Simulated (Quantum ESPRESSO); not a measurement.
Field gradients of HgF$_{2}$ from the PAW reconstruction of the field gradient on a scalar-relativistic PBE ground state (a modified build of Quantum ESPRESSO, JTH datasets). The input of pw.x:

```
&CONTROL
  calculation = 'scf'
  prefix = 'x'
  pseudo_dir = './pseudo'
  outdir = './out'
  tprnfor = .true.
/
&SYSTEM
  ibrav = 0
  nat = 3
  ntyp = 2
  ecutwfc = 45
  ecutrho = 180
  occupations = 'fixed'
  nbnd = 17
/
&ELECTRONS
  conv_thr = 1e-11
/
ATOMIC_SPECIES
Hg 200.592 Hg.GGA_PBE-JTH.UPF
F 18.998 F.GGA_PBE-JTH.UPF
CELL_PARAMETERS angstrom
   -0.000000000000     2.750398200000     2.833743600000
    2.750398200000     0.000000000000     2.833743600000
    2.750398200000     2.750398200000     0.000000000000
ATOMIC_POSITIONS crystal
Hg     0.000000000000     0.000000000000     0.000000000000
F      0.750000000000     0.750000000000     0.750000000000
F      0.250000000000     0.250000000000     0.250000000000
K_POINTS automatic
7 7 7 0 0 0
```
The cell was made here from a computed Materials Project entry: strained by +2 % along the cube axis and by -1 % across it, atoms relaxed (PBE without dispersion, pw.x of Quantum ESPRESSO, symmetry kept). The parent is HgF2 in Fm-3m; whether this form has been observed was not checked. Stability against distortions was not tested.

Vzz is the sum of three terms, each taken along its main axis: the smooth valence density, the ions (nucleus and frozen core) with the augmentation charges of all other spheres, and the all-electron minus smooth density in the atom's own sphere. The split hangs on the datasets.  Cores are frozen. Against all-electron runs on small test molecules, this scheme's |Vzz| missed by −6 to +4 % (−29 % in KF) on F. Hg had no test against all-electron runs. Spin–orbit coupling is left out, a limit on Hg.

```json
[
 {"site": "Hg (atom 1)", "smooth valence density": "-0.009", "ions and other spheres": "0.014", "own sphere": "[?]", "Vzz (a.u.)": "[?]"},
 {"site": "F (atoms 2, 3)", "smooth valence density": "0.019", "ions and other spheres": "-0.006", "own sphere": "[?]", "Vzz (a.u.)": "[?]"}
]
```

### Question
What belongs in the gaps?

### Answer

- Hg (atom 1), own sphere: -0.147
- Hg (atom 1), Vzz (a.u.): -0.142
- F (atoms 2, 3), own sphere: 0.070
- F (atoms 2, 3), Vzz (a.u.): 0.083
